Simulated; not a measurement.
NaCl (rock salt, space group No. 225) at seven volumes, LDA in a plane-wave PAW code, scaled uniformly. One row is withheld.

| V (Å³/atom) | P (GPa) | gap on the k-mesh (eV) |
|---|---|---|
| 18.559 | 3.78 | 5.52 |
| 19.171 | 2.29 | 5.36 |
| 19.782 | 1.05 | 5.21 |
| 20.394 | 0.00 | 5.08 |
| 21.006 | -0.89 | 4.95 |
| 21.618 | ? | ? |
| 22.230 | -2.26 | 4.73 |

Fit the shown pressures and predict the withheld one.

Third-order Birch–Murnaghan: P = (3/2)B₀(x^(7/2) − x^(5/2))[1 + (3/4)(B′ − 4)(x − 1)] with x = (V₀/V)^(2/3). Least squares on the six rows gives V₀ = 20.392 Å³/atom, B₀ = 32.10 GPa, B′ = 4.72. At V = 21.618, x = 0.9618 and P = -1.63 GPa. The run itself gave -1.63 GPa.

Do the same for the gap.

A parabola in y = ln(V/V₀) gives E_g = 5.08 + (-4.3)y + (4)y² eV; at y = 0.0584 that is 4.84 eV. The run gave 4.84 eV.

Space group Fm-3m (rock salt). The LDA relaxation kept the symmetry of its start.

Potentials: the earlier of the program's two PAW sets. The files were generated under PBE; for other functionals the program regenerates the frozen cores, and for LDA and PBEsol the local potential too.
